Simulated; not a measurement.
Input file for the program:

Input:
```yaml
crystal:
  lattice:
    - [3.1360863955, 0.0, 0.0]
    - [-1.5680431978, 2.715930487, 0.0]
    - [0.0, 0.0, 26.0]
  periodic: [true, true, false]
  atoms:
    - { symbol: Bi, position: [0.0, 0.0, 0.5] }
kpoints:
  mp_grid: { grid: [24, 24, 1] }
hamiltonian:
  xc: r2scan
  dispersion: d4
  pseudopotentials: { kind: paw }
scf:
  occupations: { method: gaussian, width: 0.1 }
relax:
  f_tol: 0.005
  max_steps: 150
output:
  eigenvalues: true
  stress: true
  write_potential: true
  volumetric_format: []
```

Output (shortened):

```
WARN output.stress: scf.convergence.dr2_threshold = 1e-7 eV (the SCF's general default) is looser than the 1e-10 eV advised for a printed stress (1e-10 eV for …
Pseudopotential: Bi, paw, valence charge 15
Functional definition: r2SCAN
Crystal: 1 atoms, lattice volume = 221.452 Å³
Basis set: ecut = 500 eV, 5603 PW (Γ), exchange–correlation on 96×96×768 points (64 copies of the dense FFT grid, shifted against one another)
Bands: 12, of which v1, the nominal top of the filled ones, is band 8 counted from 1 (7 counted from 0)
Symmetry: 24 space group operations
Space group: P6/mmm (ITA 191), of the structure as read, at distance tolerance 6.1e-5 Å
k-points: 61 of 576
SCF iter   1: F=—  HF=-12410.321069 eV  |F-HF|=—  |Δ(HF+E_count)|=         —  Δρ=2.30e-3  dr2=3.10e-2  dr2_τ=3.84e-4  ethr=1.77e-3  ⟨swp⟩=11.1  Hψ=7015  notcnv=0
preconditioner: auto → LDOS
SCF iter   2: F=—  HF=-12410.321482 eV  |F-HF|=—  |Δ(HF+E_count)|=   4.12e-4  Δρ=8.87e-4  dr2=2.09e-3  dr2_τ=8.09e-5  ethr=2.07e-4  ⟨swp⟩=4.2  Hψ=2148  notcnv=0  defer=23
SCF iter   3: F=—  HF=-12410.323723 eV  |F-HF|=—  |Δ(HF+E_count)|=   2.24e-3  Δρ=3.31e-4  dr2=3.27e-4  dr2_τ=2.94e-6  ethr=1.40e-5  ⟨swp⟩=3.5  Hψ=1891  notcnv=0  defer=23
SCF iter   4: F=—  HF=-12410.323857 eV  |F-HF|=—  |Δ(HF+E_count)|=   1.33e-4  Δρ=1.59e-4  dr2=7.14e-5  dr2_τ=6.07e-7  ethr=2.18e-6  ⟨swp⟩=2.9  Hψ=1415  notcnv=0  defer=23
SCF iter   5: F=—  HF=-12410.323824 eV  |F-HF|=—  |Δ(HF+E_count)|=   3.28e-5  Δρ=2.63e-5  dr2=9.83e-7  dr2_τ=5.53e-8  ethr=4.76e-7  ⟨swp⟩=2.9  Hψ=1396  notcnv=0  defer=23
SCF iter   6: F=-12410.323829 eV  HF=-12410.323829 eV  |F-HF|=4.11e-9  |Δ(HF+E_count)|=   5.66e-6  Δρ=4.40e-6  dr2=9.24e-8  dr2_τ=1.06e-9  ethr=6.67e-10  ⟨swp⟩=28.8  Hψ=11096  notcnv=0
SCF 1 converged in 6 iterations: F = -12410.323829 eV  dr2 = 9.24e-8
  Residual-converged pass: ⟨swp⟩=1.1  Hψ=984  notcnv=0  max |occ|·‖R‖ = 7.0e-9 eV (tolerance 1.0e-8 eV)  dr2=9.24e-8  dr2_τ=1.06e-9  dr2_onsite=7.47e-9  max |Δocc| = 6.7e-10
relax step   1: F+E_penalty+E_count = -12410.32382938 eV  Δ(F+E_penalty+E_count) = +0.000e0 eV  max|allowed force component| = 0.000e0 eV/Å  Δτ_max = 0.0000 Å  (6 SCF iters, accepted)
Crystal: 1 atoms, lattice volume = 221.452 Å³
iter 1 solved again at ethr=6.16e-10 eV; its pass at ethr=3.10e-3 eV (dr2=9.24e-8 eV) is discarded
SCF iter   1: F=—  HF=-12410.323829 eV  |F-HF|=—  |Δ(HF+E_count)|=         —  Δρ=4.40e-6  dr2=9.23e-8  dr2_τ=1.06e-9  ethr=6.16e-10  ⟨swp⟩=1.8  Hψ=5098  notcnv=0
preconditioner: auto → LDOS
SCF iter   2: F=-12410.323829 eV  HF=-12410.323829 eV  |F-HF|=5.39e-9  |Δ(HF+E_count)|=   1.95e-8  Δρ=3.05e-6  dr2=1.54e-8  dr2_τ=1.71e-10  ethr=6.16e-10  ⟨swp⟩=18.8  Hψ=8147  notcnv=0
SCF 2 converged in 2 iterations: F = -12410.323829 eV  dr2 = 1.54e-8
WARN: The output density's exchange-correlation potential varies sharply where the density is thin …
SCF converged after 2 iterations
Free energy (F): -12410.323829 eV
Harris-Foulkes:  -12410.323829 eV  (|F-HF|=5.39e-9)
Internal energy: -12410.319931 eV  (E = F + TS)
E sigma→0 (E₀):  -12410.321880 eV
Entropy (-TS):   -0.003898 eV (-3.898 meV/atom)
Fermi energy:    -4.390017 eV
--- Per-component energies (eV) ---
  E_band       = -332.722147
  E_kinetic    = 302.334609
  E_local      = -15317.901037  (includes V_loc(G=0)·N_el)
  E_nonlocal   = 561.163760
  E_hartree    = 7281.476737
  E_xc         = -140.771685
  E_vxc        = -156.855462  (∫ρ·V_xc dr)
  E_paw        = -10688.639533  (= ΣΔE_a)
  E_vpaw       = -295.597161  (= ΣTr[D̂ρ^β])
  E_aug_tail   = -0.000266  (compensation charges beyond the density's cutoff)
  E_vtau       = 11.178954  (kinetic-family band-sum trace: ∫τ·v_τ [+ j·A + Jᵃ·Aᵃ] dr)
  E_ewald      = 5591.208802
  E_disp       = -0.066865  (pairwise vdW)
  E_core_change = 0.875547  (= ΣΔE_core)
  E_smearing   = -0.003898  (= −TS)
  E_closure    = 0.000000  (closes the sum)
  Σ components = -12410.323829   (vs F -12410.323829, Δ=0.00e0)
  [band-id]    e_kinetic+e_local+e_nonlocal+2·e_hartree+e_vxc+e_vpaw+e_augmentation_tail+e_vtau = -332.723129   (vs E_band -332.722147, Δ=-9.82e-4)
--- Forces (eV/Å), atoms counted from 1 ---
  atom   1  Bi     0.00000000     0.00000000     0.00000000
  max |Σ_I F_I| component: 0.0 eV/Å
--- 2D stress c σ (N/m, compression-positive) ---
        3.853676       0.000000       0.000000
        0.000000       3.853676       0.000000
        0.000000       0.000000       0.000000
  P = ½ c Tr σ = 3.8537 N/m
--- Band table (eV; the first three rows and the last of 61) ---
  k-point 0: bands = ["-28.2906", "-28.2906", "-28.2778", "-27.9642", "-27.9642", "-18.5306", "-7.8655", "-1.2167 (-1.2168°)", "-0.0666 (-0.0960°)", "0.4489", "0.8237", "1.6446"]
  k-point 1: bands = ["-28.2925", "-28.2838", "-28.2724", "-27.9680", "-27.9651", "-18.4923", "-7.8235", "-1.1819 (-1.1819°)", "-0.0308 (-0.0603°)", "0.4841", "0.8594", "1.6796"]
  k-point 2: bands = ["-28.2999", "-28.2636", "-28.2546", "-27.9789", "-27.9676", "-18.3770", "-7.6980", "-1.0774 (-1.0775°)", "0.0763 (0.0466°)", "0.5898", "0.9662", "1.7840"]
  k-point 60: bands = ["-28.1124", "-28.1124", "-28.1100", "-28.1100", "-27.9722", "-13.4519", "-7.5159", "-7.5159", "-2.8790", "2.3398", "2.3398", "5.5457"]
  ° read free of the cell's end (the report's vacuum.weakly_bound_levels)
--- Relaxed structure (1 steps of the walk, 1 accepted, 0 SCFs on fresh bases) ---
  F+E_penalty+E_count = -12410.32382938 eV   max|allowed force component| = 0.000e0 eV/Å
  cell:  # Å, volume = 221.4522 Å³
    - [3.1360863955197615, 2.886751852392945e-11, 0.0]
    - [-1.5680431977848808, 2.7159304869684524, 0.0]
    - [0.0, 0.0, 26.0]
  atoms:
    - { symbol: Bi, position: [0.0, 0.0, 0.5] }
```

Cost: about 60 core-seconds (a rough figure) on shared cores.

This run is a variant of the relaxed cell: strain -4 % along x, -4 % along y, atoms relaxed.

The layer was typed in or built on a layer type; whether it exists free-standing was not checked. It is flat by the symmetry kept. The strained cell keeps its size and symmetry.

Potentials: the later of the program's two PAW sets.

The program is a plane-wave DFT code.
